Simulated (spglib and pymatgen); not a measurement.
```yaml
crystal:
  lattice:
    - [3.46374, 0.00000, 0.00000]
    - [0.00000, 3.46374, 0.00000]
    - [0.00000, 0.00000, 3.46374]
  atoms:
    - { symbol: Si, position: [0.00000, 0.00000, 0.00000] }
    - { symbol: Ni, position: [0.00000, 0.50000, 0.50000] }
    - { symbol: Ni, position: [0.50000, 0.00000, 0.50000] }
    - { symbol: Ni, position: [0.50000, 0.50000, 0.00000] }
```

### Question
Compute the reciprocal basis b1, b2, b3 (a_i·b_j = 2π δ_ij).

### Answer
rows in 1/Å:
```
1.8140  0.0000  0.0000
0.0000  1.8140  0.0000
0.0000  0.0000  1.8140
```

Zone volume 5.969 Å⁻³.

### Question
Reduce the Γ-centred 10×10×10 Monkhorst–Pack mesh by symmetry and time reversal: how many points are left?

### Answer
56 of 1000.

Structure: Materials Project mp-828, relaxed with DFT. Analysis: spglib and pymatgen, 0.01 Å.
